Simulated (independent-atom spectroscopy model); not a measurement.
Simulated: angle-resolved photoelectron peak ratio of a uniform film on a substrate, with effective attenuation lengths from TPP-2M inelastic mean free paths (nominal band gaps) corrected for elastic scattering by the single-scattering albedo, Dirac-Hartree-Slater cross sections, magic-angle geometry in the dipole approximation. Angles are from the surface normal. Film In₂O₃ (6.36 g/cm³) on MgO (3.58 g/cm³), photon energy 1486.7 eV, peaks In 3d5/2 (film) and Mg 1s (substrate).

Attenuation lengths: 1.61 nm for the film peak in the film, 0.468 nm for the substrate peak in the film and 0.545 nm in the substrate.

Task: The model is R = R∞·[1 − exp(−d/(L_f cos θ))]/exp(−d/(L_s cos θ)), with L_f and L_s the lengths of the film and substrate peaks in the film, and R∞ = 1.745 the ratio of the two bulk signals. How thick is the film?

```
emission angle (°)  film/substrate ratio
                 0                  88.7
                10                  95.5
                20                   120
                30                   184
```

Result: d = 2.0 nm. At normal emission 1 − exp(−d/L_f) = 0.711 and exp(−d/L_s) = 0.0140, which gives R ≈ 88.7.
